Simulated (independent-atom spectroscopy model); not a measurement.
## X-ray fluorescence of CdSbS₂Cl

Material: CdSbS₂Cl, density 4.533 g/cm³ (from a DFT-relaxed cell). Calculated with the Sherman equation for a thick sample under monochromatic light: primary fluorescence only, ideal detector. Only a fixed set of main lines is modelled (Kα, Kβ; from Sc Lℓ, Lη, Lα, Lβ1-4,6,15, Lγ1-3; from Gd Mα and Mβ, which are rough), and Siegbahn partners within 80 eV are merged at their weighted mean. Lines under 1 keV or 0.3 % are left out.

Conditions: 59.54 keV photons, incidence 60°, take-off 40° from the surface.

```tsv
energy (keV)	assignment	relative intensity	depth (μm)
22.984	Cd Kα2	31.9	94
23.174	Cd Kα1	61.1	96
26.083	Cd Kβ1,3	21.3	120
26.111	Sb Kα2	52.7	120
26.359	Sb Kα1	100.0	120
26.644	Cd Kβ2	3.9	130
29.710	Sb Kβ1,3	16.2	71
30.393	Sb Kβ2	3.3	74
```

The depth is the 1/e sampling depth of each line in this geometry.

No peak is listed for S, Cl: its lines are not excited, lie outside the range or fall under the cut.
